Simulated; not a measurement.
The cell whose phonons are given is a generated cell of Bi: the first start was made by placing the elements on the sites of a structure type, and the end was not matched to a known phase here, so it may be hypothetical. Known forms of Bi include space group No. 166.

Phonons of a relaxed structure of Bi by density-functional perturbation theory (low response-accuracy setting, no LO–TO term) at Γ and zone-boundary points with q components 0 or ½ of the primitive reciprocal vectors. The numbers are results of PBEsol (plane waves to 420 eV, PAW, scalar-relativistic), not measurements. Γ-centred k-mesh 10×10×8, Fermi–Dirac smearing 0.05 eV. The values are rounded to 5 cm⁻¹; in metals and narrow-gap cells they move by 10 % and more with mesh and smearing.

```
CELL_PARAMETERS angstrom
      5.33057     0.00000     0.00000
     -2.66529     4.61641     0.00000
      0.00000     0.00000     6.30084
ATOMIC_POSITIONS crystal
  Bi 0.00000 0.00000 0.75000
  Bi 0.00000 0.00000 0.25000
  Bi 0.33333 0.66667 0.75000
  Bi 0.66667 0.33333 0.25000
```

Space group P6₃/mmc (No. 194).

**Question.** Is this structure dynamically stable at those wavevectors?

**Answer.** It is dynamically unstable: imaginary modes at Γ (50i cm⁻¹), M (½, 0, 0) (45i cm⁻¹), A (0, 0, ½) (40i cm⁻¹), L (½, 0, ½) (45i cm⁻¹).

**Question.** Give the phonon wavenumbers.

**Answer.** 
```json
[
 {"q": "Γ", "wavenumbers (cm⁻¹; i marks imaginary)": "50i, 45i, 25i (×2), 0 (×3), 80, 110 (×2), 120 (×2)"},
 {"q": "M (½, 0, 0)", "wavenumbers (cm⁻¹; i marks imaginary)": "45i (×2), 30i, 25i, 20i, 70 (×2), 80, 90, 95 (×2), 100"},
 {"q": "A (0, 0, ½)", "wavenumbers (cm⁻¹; i marks imaginary)": "40i (×2), 20i (×4), 75 (×2), 115 (×4)"},
 {"q": "L (½, 0, ½)", "wavenumbers (cm⁻¹; i marks imaginary)": "45i (×2), 20i (×2), 65 (×2), 80 (×2), 90 (×2), 95 (×2)"}
]
```

**Question.** The atoms are displaced along the most unstable mode at Γ (largest move 0.15 Å) and cell and atoms are relaxed. What results?

**Answer.** The pattern moves Bi by 1.00 (largest amplitude of each element, relative to the largest of all) and lowers the symmetry to P-3m1 (No. 164) in a cell of 4 atoms. On relaxation it does not go back: it reaches P-3m1 (No. 164), 0.27 eV/atom below the parent; volume +0.5 %.

```cif
data_Bi4
_chemical_formula_sum 'Bi4'
_space_group_name_H-M_alt 'P-3m1'
_space_group_IT_number 164
_space_group_name_Hall '-P 3 2"'
_cell_length_a 4.44535
_cell_length_b 4.44535
_cell_length_c 9.10667
_cell_angle_alpha 90.000
_cell_angle_beta 90.000
_cell_angle_gamma 120.000
loop_
_atom_site_label
_atom_site_type_symbol
_atom_site_symmetry_multiplicity
_atom_site_Wyckoff_symbol
_atom_site_fract_x
_atom_site_fract_y
_atom_site_fract_z
_atom_site_occupancy
Bi1 Bi 2 c 0.00000 0.00000 0.18834 1
Bi2 Bi 2 d 0.66667 0.33333 0.36898 1
```

**Question.** The atoms are displaced along the most unstable mode at M (½, 0, 0) (largest move 0.15 Å) and cell and atoms are relaxed. What results?

**Answer.** The pattern moves Bi by 1.00 (largest amplitude of each element, relative to the largest of all) and lowers the symmetry to Pnnm (No. 58) in a cell of 8 atoms. On relaxation it does not go back: it reaches P6₃/mmc (No. 194), 0.19 eV/atom below the parent; volume +11.3 %.

Space group P6₃/mmc (No. 194); a = b = 4.3875 Å, c = 10.3488 Å, α = β = 90.00°, γ = 120.00°

| atom | site | symmetry | x | y | z |
|---|---|---|---|---|---|
| Bi | 4f | 3m. | 0.6667 | 0.3333 | 0.0802 |

All runs were done without spin polarisation.
